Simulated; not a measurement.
A relaxed structure of ZrN. These are PBEsol (plane waves to 420 eV, PAW, scalar-relativistic) values and carry that method's errors.

```cif
data_N2Zr2
_chemical_formula_sum 'Zr2 N2'
_space_group_name_H-M_alt 'P 1'
_space_group_IT_number 1
_cell_length_a 3.16300
_cell_length_b 3.16300
_cell_length_c 5.44180
_cell_angle_alpha 90.000
_cell_angle_beta 90.000
_cell_angle_gamma 120.000
loop_
_space_group_symop_operation_xyz
  'x, y, z'
loop_
_atom_site_label
_atom_site_type_symbol
_atom_site_fract_x
_atom_site_fract_y
_atom_site_fract_z
_atom_site_occupancy
Zr1 Zr 0.33333 0.66667 0.75000 1
Zr2 Zr 0.66667 0.33333 0.25000 1
N1 N 0.00000 0.00000 0.00000 1
N2 N 0.00000 0.00000 0.50000 1
```

Problem. Find the space group and the Wyckoff positions (tolerance 0.01 Å).

Solution. Space group P6₃/mmc (No. 194); a = 3.1630 Å, b = 3.1630 Å, c = 5.4418 Å, α = 90.00°, β = 90.00°, γ = 120.00°

```
atom  site  symmetry       x       y       z
----  ----  --------  ------  ------  ------
Zr      2d      -6m2  0.6667  0.3333  0.2500
N       2a      -3m.  0.0000  0.0000  0.0000
```

This is the NiAs type.

Problem. Give the shortest distances between elements (the closest pairs, up to four, under 3.6 Å).

Solution. N–Zr 2.28 Å; N–N 2.72 Å; Zr–Zr 3.16 Å.

```json
{
 "volume_per_atom": "11.79 Å³",
 "band_gap": "zero (metallic)",
 "Density of states at the Fermi level": "about 0.29 states/eV/atom (0.05 eV Fermi–Dirac broadening, 17×17×9 k-mesh)"
}
```

No spin polarisation in the result.

The run could not lose the symmetry of its start; a randomly shaken copy of 8 atoms returns to this structure.

The first start was generated by placing the elements on the sites of a structure type. Materials Project lists a structure of ZrN in the same space group, P6₃/mmc (No. 194); the sites were not compared with it, nor with measured phases. Known forms of ZrN include space group No. 225.
